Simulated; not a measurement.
La2O3 (La2O3 or Ni2Al3 type), relaxed with r²SCAN (plane waves, PAW): a = 3.9353 Å, b = 3.9353 Å, c = 6.1255 Å, α = 90.00°, β = 90.00°, γ = 120.00°.

gap (eV): 4.23
ΔH_f (eV/atom): -3.65

The same phase is relaxed and computed with PBE in the same code. What are the cell and these values now?

a = b = 3.941 Å, c = 6.188 Å, α = β = 90.00°, γ = 120.00°.

gap (eV): 3.83
ΔH_f (eV/atom): -3.38

All cells were relaxed under the symmetry of their starts (and spin orders); stability against distortions was not tested throughout. Spin–orbit coupling is left out wherever it is not named.

Potentials: the earlier of the program's two PAW sets.

The program is a plane-wave DFT code.

Formation energies count from the lowest solids of the elements computed at the same level, not from gases.
